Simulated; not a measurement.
A plane-wave DFT run (scalar-relativistic PAW potentials unless the input names others): input and command.

```yaml
crystal:
  lattice:
    - [0.0, 5.4586893961, 5.4586893961]
    - [5.4586893961, 0.0, 5.4586893961]
    - [5.4586893961, 5.4586893961, 0.0]
  atoms:
    - { symbol: K, position: [0.7685092592, 0.7685092592, 0.7685092592] }
    - { symbol: K, position: [0.2685092592, 0.2685092592, 0.2685092592] }
    - { symbol: K, position: [0.4987051583, 0.4987051583, 0.4987051583] }
    - { symbol: Sc, position: [-0.0033924084, -0.0033924084, -0.0033924084] }
    - { symbol: Cl, position: [0.7612204347, 0.2246660713, 0.2246660713] }
    - { symbol: Cl, position: [0.2246660713, 0.2246660713, 0.7612204347] }
    - { symbol: Cl, position: [0.2174236493, 0.7684628567, 0.7684628567] }
    - { symbol: Cl, position: [0.2246660713, 0.7612204347, 0.2246660713] }
    - { symbol: Cl, position: [0.7684628567, 0.2174236493, 0.7684628567] }
    - { symbol: Cl, position: [0.7684628567, 0.7684628567, 0.2174236493] }
basis:
  ecutwfc: 420
  ecutrho_ratio: 0
kpoints:
  mp_grid: { grid: [4, 4, 4] }
hamiltonian:
  xc: pbe
scf:
  occupations: { method: gaussian, width: 0.05 }
  max_iter: 75
output:
  forces: true
  eigenvalues: true
  stress: true
```

```bash
dft run input.yaml --threads 2 --pin off --max-ram 5120MiB --backend cpu --events-out ev --progress --plain --runs-dir out
```

Problem. What is wrong with this input?

Solution. The program refuses it, because of a density cutoff too low for products of the waves, which reach up to 4 times the waves' cutoff (basis.ecutrho_ratio: not typed → 0). Without that key it is accepted.

Abridged log:
```
Error: invalid value for `basis.ecutrho_ratio`: must be in [1, 1024]; got 0
```